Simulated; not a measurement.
# YCuF4 in 5 trial structures

YCuF4 was placed in 5 structures, borrowed from other compounds or built from prototypes, and relaxed with PBEsol and then r2SCAN+rVV10, symmetry kept. Energies are static, from a final single point; gaps are the least over its mesh and special points. Computed values alone, no measurements; non-magnetic cells, some hypothetical.

| start | ends in | volume (Å³/atom) | energy, r2SCAN+rVV10 (meV/atom) | gap, r2SCAN+rVV10 (eV) | shaken (PBEsol) |
| --- | --- | --- | --- | --- | --- |
| InPS4 type (No. 82) | I-4 | 12.16 | 61 | 1.75 | falls 32 meV |
| BPO4 type (No. 82) | I-4 | 12.15 | 61 | 1.75 | falls 32 meV |
| AlSbO4 type (No. 65) | Cmmm | 14.21 | 43 | 0.87 | falls 49 meV |
| WOF4 type (No. 79) | I422 | 11.95 | 43 | 1.44 | falls 23 meV |
| BaSrI4 type (No. 166) | R-3m | 12.97 | 0 | 0.75 | falls 106 meV |

Energies count from the lowest cell; the last column tells what a randomly displaced small cell does when relaxed without symmetry, which tests only the distortions that fit it.

Of the symmetric cells the lowest is the one started from BaSrI4 type (No. 166), which ends in R-3m (No. 166), 43 meV an atom below the next (WOF4 type (No. 79)). With PBEsol alone and the shaken cells counted, the lowest of the cells computed is the shaken one from BaSrI4 type (No. 166) (C2/m), about 110 meV an atom below the lowest symmetric cell, that from BaSrI4 type (No. 166). Other structures, not tried here, could lie lower.

The start from InPS4 type (No. 82) relaxes into the same structure as BPO4 type (No. 82). The cells shaken are PBEsol's, whose volumes can differ from those tabled by ten per cent. The falls are PBEsol's, in meV an atom on the shaken cell's own mesh; a cell that falls isn't a minimum, and its place in the table may change once it distorts.

The cells in order of energy (the first three):
- BaSrI4 type (No. 166): R-3m, 12.97 Å³ an atom. Around Y lie 8 F at 2.16–2.29 Å; around Cu lie 8 F at 2.39–2.48 Å; around F lie 3 Y at 2.29 Å and 1 Cu at 2.48 Å; around F lie 1 Y at 2.16 Å and 3 Cu at 2.39 Å.
- WOF4 type (No. 79): I422, 11.95 Å³ an atom. Y is surrounded by 8 F at 2.30 Å; Cu is surrounded by 8 F at 2.30 Å; F is surrounded by 2 Cu at 2.30 Å and 2 Y at 2.30 Å.
- AlSbO4 type (No. 65): Cmmm, 14.21 Å³ an atom. Around Y lie 6 F at 2.12–2.23 Å; around Cu lie 6 F at 2.06–2.28 Å; around F lie 1 Cu at 2.06 Å and 2 Y at 2.23 Å; around F lie 1 Y at 2.12 Å and 2 Cu at 2.28 Å.

The lowest symmetric cell:
```xyz
6
Lattice="1.9360 1.1177 5.9937 -1.9360 1.1177 5.9937 0.0000 -2.2355 5.9937" Properties=species:S:1:pos:R:3 pbc="T T T"
Y     0.0000    0.0000    0.0000
Cu    0.0000    0.0000    8.9905
F     0.0000    0.0000   11.4696
F     0.0000    0.0000   15.8239
F     0.0000    0.0000    2.1572
F     0.0000    0.0000    6.5115
```

Wall time of the runs with 6 atoms in the input: r2SCAN+rVV10 single point (5 runs), 18 to 36 s each; r2SCAN+rVV10 relaxation (5 runs), 47 s to 2.9 min each; PBEsol relaxation (10 runs), 25 s to 12 min each. They ran on 2 threads of Arm Neoverse N1 or Arm Neoverse V2. Launch command: `dft run input.yaml --threads 2 --pin off --max-ram 2211MiB --backend cpu --events-out ev --progress --plain --runs-dir out`. The times give a sense of scale, and aren't a controlled comparison. The hosts were shared with other jobs. The program was a development build.
